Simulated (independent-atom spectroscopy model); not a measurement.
## Angle-resolved photoemission from 0.8 nm ZnO on Si

Calculated: angle-resolved photoelectron peak ratio of a uniform film on a substrate, with effective attenuation lengths from TPP-2M inelastic mean free paths (nominal band gaps) corrected for elastic scattering by the single-scattering albedo, Dirac-Hartree-Slater cross sections, magic-angle geometry in the dipole approximation. Angles are from the surface normal. Film ZnO (5.01 g/cm³) on Si (2.33 g/cm³), photon energy 1486.7 eV, peaks Zn 2p3/2 (film) and Si 2s (substrate).

Attenuation lengths: 0.924 nm for the film peak in the film, 2.20 nm for the substrate peak in the film and 2.75 nm in the substrate.

The ratio is R = R∞·[1 − exp(−d/(L_f cos θ))]/exp(−d/(L_s cos θ)), with L_f and L_s the first two lengths and R∞ = 4.936 the ratio of the bulk signals, which holds the third.

| emission angle (°) | film/substrate ratio |
| --- | --- |
| 0 | 4.11 |
| 10 | 4.18 |
| 20 | 4.38 |
| 30 | 4.75 |
| 40 | 5.37 |
| 45 | 5.83 |
| 50 | 6.43 |
| 55 | 7.25 |
